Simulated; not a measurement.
Input:

Fe (bcc, W type)

```xyz
1
Lattice="-1.3935 1.3935 1.3935 1.3935 -1.3935 1.3935 1.3935 1.3935 -1.3935" Properties=species:S:1:pos:R:3 pbc="T T T"
Fe     0.0000     0.0000     0.0000
```

Equation-of-state scan: isotropic scaling of the cell above, V₀ being its volume. Symmetry pins the atoms to their sites.

These are PBEsol (plane waves to 420 eV, PAW, scalar-relativistic) values and carry that method's errors. k mesh 23×23×23 (Γ-centred), Fermi-Dirac smearing 0.05 eV. Energies are smeared free energies. Compression counts positive. Fe was relaxed with its symmetry unable to fall. Relaxed Fe ends ferromagnetic. The relaxation of Fe began in Fmmm and ended in this group. Other magnetic orders were not checked, so this need not be the ground state. ΔE is measured from the relaxed starting cell.

The scan covers V/V₀ from 0.840 to 1.160 in 11 points.

Question: What is ΔE at V/V₀ = 1.160?

Answer: 143 meV/atom.

Question: What is ΔE at V/V₀ = 0.840?

Answer: 271 meV/atom.

Question: What pressure does the cell carry at V/V₀ = 0.840?

Answer: 58.9 GPa.

(A scan under strain: stresses follow from slopes of the energy per volume, elastic moduli from its curvatures.)
